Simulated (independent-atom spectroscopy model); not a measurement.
## FeCO₃: photoelectron survey

Material: FeCO₃, density 4.031 g/cm³ (from a DFT-relaxed cell). Simulated without chemical shifts from Dirac-Slater cross sections, dipole angular factors and TPP-2M paths; analyser transmission is flat. The TPP-2M gap parameter is set to 0, which shortens the paths if the solid is an insulator. Listed are full shells bound by more than 14 eV, with kinetic energy above 150 eV and area above 1 % of the strongest (a doublet is listed only if both partners pass the cuts on binding and kinetic energy, and then whole if its stronger partner passes 1 %); Auger lines and the 2s levels of N, O and F are left out, and shallow levels are bands in real solids.

Conditions: photon energy 1253.6 eV, 60° between source and analyser.

```csv
binding energy (eV),assignment,relative intensity
52.7,Fe 3p,26.0
91.3,Fe 3s,10.6
284.2,C 1s,14.5
532.0,O 1s,100.0
706.8,Fe 2p3/2,95.2
719.9,Fe 2p1/2,48.2
844.6,Fe 2s,29.7
```
